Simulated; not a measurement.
A starting guess for Ti4HS8:

```yaml
crystal:
  lattice:
    - [6.81400, 0.00000, 0.00000]
    - [-3.40700, 5.90110, 0.00000]
    - [0.00000, 0.00000, 5.99500]
  atoms:
    - { symbol: Ti, position: [0.66667, 0.83333, 0.00000] }
    - { symbol: S, position: [0.00000, 0.00000, 0.23686] }
    - { symbol: S, position: [0.33333, 0.16667, 0.76314] }
    - { symbol: Ti, position: [0.16667, 0.33333, 0.00000] }
    - { symbol: S, position: [0.50000, 0.50000, 0.23686] }
    - { symbol: S, position: [0.83333, 0.66667, 0.76314] }
    - { symbol: Ti, position: [0.16667, 0.83333, 0.00000] }
    - { symbol: S, position: [0.50000, 0.00000, 0.23686] }
    - { symbol: S, position: [0.83333, 0.16667, 0.76314] }
    - { symbol: Ti, position: [0.66667, 0.33333, 0.00000] }
    - { symbol: S, position: [0.00000, 0.50000, 0.23686] }
    - { symbol: S, position: [0.33333, 0.66667, 0.76314] }
    - { symbol: H, position: [0.00000, 0.00000, 0.46205] }
```

Spin-polarised; directions of the starting spins, atom by atom: ↑ 0 0 ↑ 0 0 ↑ 0 0 ↑ 0 0 0.

What pressure and largest force component does plane-wave PAW r²SCAN+D4 find here?

-0.1 GPa and 1.21 eV/Å.

Cell and atoms are relaxed under the start's symmetry. What changes?

The volume shrinks by 0.2 % and the energy changes by -15 meV/atom; space group P3m1. Structure at the end of this first relaxation, on a coarse k-mesh:
```yaml
crystal:
  lattice:
    - [6.86340, 0.00000, 0.00000]
    - [-3.43170, 5.94388, 0.00000]
    - [0.00000, 0.00000, 5.89503]
  atoms:
    - { symbol: Ti, position: [0.65025, 0.82513, 0.00023] }
    - { symbol: S, position: [0.00000, 0.00000, 0.23117] }
    - { symbol: S, position: [0.33049, 0.16525, 0.76748] }
    - { symbol: Ti, position: [0.17487, 0.34975, 0.00023] }
    - { symbol: S, position: [0.49993, 0.50007, 0.24030] }
    - { symbol: S, position: [0.83475, 0.66951, 0.76748] }
    - { symbol: Ti, position: [0.17487, 0.82513, 0.00023] }
    - { symbol: S, position: [0.49993, 0.99985, 0.24030] }
    - { symbol: S, position: [0.83475, 0.16525, 0.76748] }
    - { symbol: Ti, position: [0.66667, 0.33333, 0.99483] }
    - { symbol: S, position: [0.00015, 0.50007, 0.24030] }
    - { symbol: S, position: [0.33333, 0.66667, 0.75160] }
    - { symbol: H, position: [0.00000, 0.00000, 0.46044] }
```

The start of the workflow was typed in or built on a structure type; neither database checked (COD, Materials Project) lists it. Whether it is the stable phase at ambient conditions was not checked. Symmetry was held in the r²SCAN+D4 relaxation; its stability against distortions is not shown here. The workflow began spin-polarised and lost its moments.

Potentials: the earlier of the program's two PAW sets. The files were generated under PBE; for other functionals the program regenerates the frozen cores, and for LDA and PBEsol the local potential too.
